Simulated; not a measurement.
Sn$_{3}$Bi (Pm-3m), generalised stacking fault

Level of theory: DFT PBEsol, scalar-relativistic, plane waves, PAW. Settings: plane waves to 420 eV, k-mesh 10×10×5 (Γ-centred), Gaussian smearing 0.15 eV. Spin–orbit coupling is left out, which can shift energies with elements as heavy as these. No spin polarisation. Energies are free energies at this smearing, counted from the undisturbed cell; pressure is positive in compression.

Reference structure (relaxed at this level; it needn't be the usual structure):

```
CELL_PARAMETERS angstrom
0.00000 -4.79475 0.00000
0.00000 0.00000 -4.79475
9.58951 0.00000 0.00000
ATOMIC_POSITIONS crystal
Sn 0.50000 0.50000 0.12500
Sn 0.50000 0.50000 0.62500
Sn 0.00000 0.50000 0.87500
Sn 0.00000 0.50000 0.37500
Sn 0.50000 0.00000 0.87500
Sn 0.50000 0.00000 0.37500
Bi 0.00000 0.00000 0.62500
Bi 0.00000 0.00000 0.12500
```

The cut lies on the cell's a–b face, a (1 0 0) plane (indices in the standard cell, whose axes needn't be the Cartesian ones shown) of area 22.99 Å², between layers 2.40 Å apart. Vector c is tilted by f times 1·a + 0·b (length 4.795 Å) with the atoms' Cartesian places fixed: one unrelaxed fault a cell. The cell is metallic on the mesh throughout.

(f, γ (mJ/m²)): (0.0000, 0), (0.1000, 61), (0.2000, 347), (0.4000, 1775)

By symmetry 0.6000 repeats 0.4000, 0.8000 repeats 0.2000 in energy, with the opposite slope along the path.

Cost: 4 runs of about 12 core-minutes in all, on AMD EPYC 7R43 (Zen 3) (shared hosts).